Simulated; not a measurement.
# Polymorphs of CaBi

The calculation used DFT PBE, scalar-relativistic, plane waves, PAW. All cells share a 420 eV cutoff and Γ-centred k meshes spaced at most about 0.3 Å⁻¹ (about 0.25 or finer for metals, 2π included). No spin polarisation.

The zero of energy is the elements' standard structures at the same level; no fitted shifts are applied.

Temperature and zero-point effects are left out. Larger cells and other orderings weren't all tried, so the list isn't exhaustive. These runs have no spin–orbit coupling, which can matter for Bi.

Invented guesses were relaxed alike, and ends that match in structure were merged. ΔE counts from the first row. Coordination counts all near atoms (those within 1.25 times the shortest distance at each site; a plus sign parts nearer from farther groups). The ends were matched against large subsets of the Crystallography Open Database and the Materials Project, so a missing match doesn't prove that a structure is unreported.

```tsv
#	reached from	type and space group	atoms	Å³/atom	coordination	ΔE (meV/atom)	gap on mesh (eV)	in databases
1	caesium chloride type (Pm-3m)	caesium chloride, Pm-3m (No. 221)	2	31.5	Ca 8+6, Bi 8+6	0	0.00	no match
2	close-packed layers stacked AB	tungsten carbide, P-6m2 (No. 187)	2	33.6	Ca 6+6, Bi 6+6	104	0.00	no match
3	HCl type (Fmmm), changed on relaxing	rock salt, Fm-3m (No. 225)	2	35.0	Ca 6, Bi 6	152	0.00	no match
4	CoSn type (P6/mmm)	CoSn, P6/mmm (No. 191)	6	37.1	Ca 4+6, Bi 6	264	0.00	no match
```

The lowest: Space group Pm-3m (No. 221), cubic, a = 3.980 Å. Ca is surrounded by 8 Bi at 3.45 Å and 6 Ca at 3.98 Å; around Bi lie 8 Ca at 3.45 Å and 6 Bi at 3.98 Å. Its energy over the elements is −0.69 eV/atom. Whether it is stable depends on the other phases of the system, which aren't compared here. An observed structure of this formula, if there is one, may be missing.

```
Ca Bi
1.0
     3.98025    0.00000    0.00000
     0.00000    3.98025    0.00000
     0.00000    0.00000    3.98025
Ca Bi
1 1
Direct
  0.00000 0.00000 0.00000
  0.50000 0.50000 0.50000
```

The second: Space group P-6m2 (No. 187), hexagonal, a = 4.085 Å, c = 4.645 Å. Ca is surrounded by 6 Bi at 3.31 Å; around Bi lie 6 Ca at 3.31 Å. Counting all near atoms, the first has Ca 8+6, Bi 8+6 and the second has Ca 6+6, Bi 6+6. Cells relaxed within their symmetry can be saddle points. Some structure types and database cells were kept out of the candidates from the start, so a known form may be missing.
